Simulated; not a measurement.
Is this BAs stable against decomposition?

The calculation used DFT PBE, scalar-relativistic, plane waves, PAW. Settings: cutoff 420 eV, Γ-centred meshes spaced at most about 0.3 Å⁻¹, and about 0.25 Å⁻¹ or finer for metals (2π included), Gaussian smearing. No spin polarisation.

Energies over the elements count from the elements' standard structures at the same level, with no fitted energy shifts.

All energies are static (0 K, no zero-point motion). The reference form of As is held partly by dispersion forces, which this level lacks.

The competitors are the elements and 2 reference phases of this chemical system (from databases or known types: B6As, BAs), relaxed at the same level; other known phases may be missing.

The candidate was reached from: 4-connected net, two elements alternating.

```cif
data_structure
_symmetry_space_group_name_H-M 'C222'
_symmetry_Int_Tables_number 21
_cell_length_a 3.4249
_cell_length_b 6.0096
_cell_length_c 7.5887
_cell_angle_alpha 90.000
_cell_angle_beta 90.000
_cell_angle_gamma 90.000
_cell_volume 156.19
loop_
_atom_site_label
_atom_site_type_symbol
_atom_site_symmetry_multiplicity
_atom_site_Wyckoff_symbol
_atom_site_fract_x
_atom_site_fract_y
_atom_site_fract_z
_atom_site_occupancy
B1 B 4 k 0.25000 0.25000 0.33351 1
B2 B 2 b 0.50000 0.00000 0.00000 1
As1 As 4 k 0.75000 0.25000 0.16671 1
As2 As 2 d 0.00000 0.00000 0.50000 1
```

The lowest competing mixture at this composition:

```json
{"phase": "As", "space group": "-", "source": "element", "share of atoms": "0.4167", "ΔE_f (eV/atom)": "-0.0005"}
{"phase": "B6As", "space group": "R-3m (No. 166)", "source": "Materials Project", "share of atoms": "0.5833", "ΔE_f (eV/atom)": "-0.174"}
```

The lowest database cell of As (-0.0005) lies slightly below the reference, hence the non-zero entry.

Question: What are the hull's energy here, the candidate's formation energy and its margin?

Answer: The hull lies at -0.102 eV/atom, the weighted sum of the last column. The candidate has 0.515 eV/atom, which is 0.62 eV/atom above it. The candidate matches no cell in the subsets of the Crystallography Open Database and the Materials Project at hand. A phase this far over the hull is unlikely to be made. The Crystallography Open Database lists this formula in another space group (No. 216).
